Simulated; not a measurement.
HfZr2Si2: balancing the decomposition

Theory: DFT PBE, scalar-relativistic, plane waves, PAW. Settings: cutoff 420 eV, Γ-centred meshes spaced at most about 0.3 Å⁻¹, and about 0.25 Å⁻¹ or finer for metals (2π included), Gaussian smearing. No spin polarisation.

Formation energies are uncorrected and refer to the elements' standard structures at the same level.

Temperature and zero-point effects are left out. These runs have no spin–orbit coupling, which can matter for Hf.

A trial structure of HfZr2Si2 (reached from: CeSi2Ag2 type (I4/mmm); relaxed: space group I4/mmm (No. 139), a = 4.027 Å, c = 11.926 Å) has a formation energy of -0.469 eV/atom. It holds Si–Si pairs (shortest 2.27 Å). At its composition the lowest mixture among the elements and 16 reference phases computed alike (others may be missing) consists of these:

| phase | source | ΔE_f (eV/atom) |
| --- | --- | --- |
| Hf3Si2 (P4/mbm) | Materials Project | -0.797 |
| Zr3Si2 (P4/mbm) | Materials Project | -0.897 |

Problem. Write the balanced decomposition and find its energy per atom, per formula unit and per mole of formula units.

Solution. Balancing Hf, Zr and Si gives 3 HfZr2Si2 → Hf3Si2 + 2 Zr3Si2. The left side holds 15 atoms, and the products take 5/15 (Hf3Si2) and 10/15 (Zr3Si2) of them. The mixture therefore lies at 5/15 × (-0.797) + 10/15 × (-0.897) = -0.864 eV/atom. The reaction energy is -0.864 − (-0.469) = -0.395 eV/atom. Times 5 atoms that is -1.975 eV per HfZr2Si2, and times 96.485 it is -191 kJ per mole of HfZr2Si2. Decomposition is downhill, so the trial structure is unstable against this mixture.
